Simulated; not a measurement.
P (fcc (Cu type), Fm-3m) at seven volumes, plane-wave PAW LDA, scaled uniformly. One row is withheld.

```csv
V (Å³/atom),P (GPa)
12.644,12.05
13.061,7.30
13.478,?
13.894,0.00
14.311,-3.05
14.728,-5.77
15.145,-7.99
```

**Question.** Fit the shown pressures and predict the withheld one.

**Answer.** Third-order Birch–Murnaghan: P = (3/2)B₀(x^(7/2) − x^(5/2))[1 + (3/4)(B′ − 4)(x − 1)] with x = (V₀/V)^(2/3). Least squares on the six rows gives V₀ = 13.886 Å³/atom, B₀ = 108.0 GPa, B′ = 3.66. At V = 13.478, x = 1.0201 and P = 3.40 GPa. The run itself gave 3.17 GPa.

The start of the workflow was typed in or built on a structure type; neither database checked (COD, Materials Project) lists it. It is not the phase usual at ambient conditions (space group No. 64). Symmetry was held in the LDA relaxation. At this level the phase is mechanically unstable.

Potentials: the earlier of the program's two PAW sets. The files were generated under PBE; for other functionals the program regenerates the frozen cores, and for LDA and PBEsol the local potential too.
